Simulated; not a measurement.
A starting guess for AlRu:

```xyz
2
Lattice="1.3249 0.7649 4.2330 -1.3249 0.7649 4.2330 0.0000 -1.5298 4.2330" Properties=species:S:1:pos:R:3 pbc="T T T"
Al     0.0000     0.0000     0.0000
Ru     0.0000     0.0000     6.3495
```

Problem. What pressure does r²SCAN (plane waves, PAW) find here?

Solution. 18.8 GPa.

Problem. Cell and atoms are relaxed under the start's symmetry. What changes?

Solution. The volume grows by 7.8 % and the energy changes by -170 meV/atom; space group R-3m. Structure at the end of this first relaxation, on a 14×14×14 k-mesh:
```xyz
2
Lattice="1.4294 0.8253 3.9214 -1.4294 0.8253 3.9214 0.0000 -1.6506 3.9214" Properties=species:S:1:pos:R:3 pbc="T T T"
Al     0.0000     0.0000     0.0000
Ru     0.0000     0.0000     5.8821
```

The cell is a constructed one: a structure type filled with these elements; neither database checked (COD, Materials Project) lists it. COD files the formula under space group No. 221, so this cell is another polymorph or a model. Whether it is the stable phase at ambient conditions was not checked. The r²SCAN relaxation kept the symmetry of its start; whether a distortion lowers the energy is not shown. No spin polarisation was allowed.

Potentials: the later of the program's two PAW sets.
